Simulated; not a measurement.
Level of theory: DFT PBE, scalar-relativistic, plane waves, PAW. No spin polarisation.

A search for MoW4 relaxed 17 candidates briefly (structure types from databases with the species swapped, cells proposed by chemical analogy and random cells on Wyckoff sites, of up to 10 atoms) and refined the best few, then tested the leader with random kicks and phonons.

The zero of energy is the elements' standard structures at the same level; no fitted shifts are applied.

Problem. Which structure came out lowest?

Solution. Space group I4/m (No. 87), tetragonal, a = 7.105 Å, c = 3.183 Å. Mo has 8 W at 2.75 Å, 4 W at 3.18 Å and 2 Mo at 3.18 Å; W is surrounded by 2 Mo at 2.75 Å, 6 W at 2.75 Å, 5 W at 3.18 Å and 1 Mo at 3.18 Å. It came from a cell proposed by chemical analogy (I4/m). The next of the refined candidates, in I4/mmm (No. 139), is level with it within the noise. Its energy over the elements is 0.00 eV/atom, and it has no gap on the mesh. Its phonons show no imaginary mode at Γ, the only point computed. With its atoms moved at random it came back.

```
CELL_PARAMETERS angstrom
-3.55228 3.55228 1.59161
3.55228 -3.55228 1.59161
3.55228 3.55228 -1.59161
ATOMIC_POSITIONS crystal
Mo 0.00000 0.00000 0.00000
W 0.79983 0.59983 0.39966
W 0.59983 0.20017 0.79999
W 0.40017 0.79983 0.20001
W 0.20017 0.40017 0.60034
```

It is the lowest that this search found, not a proven ground state; larger cells weren't tried, and a mixture of other phases may lie lower. These runs have no spin–orbit coupling, which can matter for W. The runs of the search kept here took about 130 CPU minutes on AMD EPYC 7R43 64-Core Processor (Zen 3), a shared host. Some types were kept out of the candidates beforehand, so the set may lack a known form.
